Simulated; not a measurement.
Sr₃BiN:
```xyz
5
Lattice="5.2501 0.0000 0.0000 0.0000 5.2501 0.0000 0.0000 0.0000 5.2501" Properties=species:S:1:pos:R:3 pbc="T T T"
Sr     2.6250     2.6250     0.0000
Sr     0.0000     2.6250     2.6250
Sr     2.6250     0.0000     2.6250
Bi     0.0000     0.0000     0.0000
N      2.6250     2.6250     2.6250
```

Relaxed with PBE. Special points in fractions of this cell's reciprocal vectors: Γ (0.000, 0.000, 0.000); X (0.000, 0.500, 0.000); M (0.500, 0.500, 0.000); R (0.500, 0.500, 0.500).

Question: List the band energies nearest the valence-band maximum at these points for DFT-PBE with PAW potentials.

Answer: In eV from the valence-band maximum; about four levels below and three above (degenerate sets whole), none deeper than 8.9 eV; points with the same levels are listed once.

```
k                                below           above
-  -----------------------------------  --------------
Γ     -0.93 -0.93 -0.93 0.00 0.00 0.00  0.29 0.29 0.37
X              -1.22 -1.22 -0.63 -0.63  1.47 1.63 1.95
M              -1.47 -1.43 -1.43 -0.89  2.04 2.86 2.86
R  -2.30 -2.30 -2.30 -1.57 -1.57 -1.57  1.87 1.87 1.87
```

Space group Pm-3m (anti-perovskite). The first step of the workflow began from a Materials Project structure, measured or hypothetical; the Crystallography Open Database copy checked does not list it. Its standing as an ambient phase is unchecked. The PBE relaxation kept the symmetry of its start; its stability against distortions is not shown here. Scalar-relativistic: spin–orbit coupling is off unless named, which matters more the heavier the elements.

Potentials: the later of the program's two PAW sets.
